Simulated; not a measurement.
Input:

BeSe:
Space group F-43m (No. 216); a = b = c = 5.147 Å, α = β = γ = 90.00°

```json
[
 {"atom": "Be", "site": "4d", "symmetry": "-43m", "x": "0.7500", "y": "0.7500", "z": "0.7500"},
 {"atom": "Se", "site": "4b", "symmetry": "-43m", "x": "0.5000", "y": "0.5000", "z": "0.5000"}
]
```
(The calculation used a cell of 2 atoms; values per cell refer to that cell.)

This is the HSE06-relaxed structure.

All from the unnamed program at the HSE06 level (PAW), unless another level is named.

Give the Bader charges.

Be +1.61, Se -1.61 e.

The cell was relaxed first with PBEsol, from a rhombohedral α-GeTe-type start that went over to zinc blende, and then with HSE06 under that symmetry. The volume grew by 26 % over the two stages, nearly all of it in the first.

Potentials: the later of the program's two PAW sets.
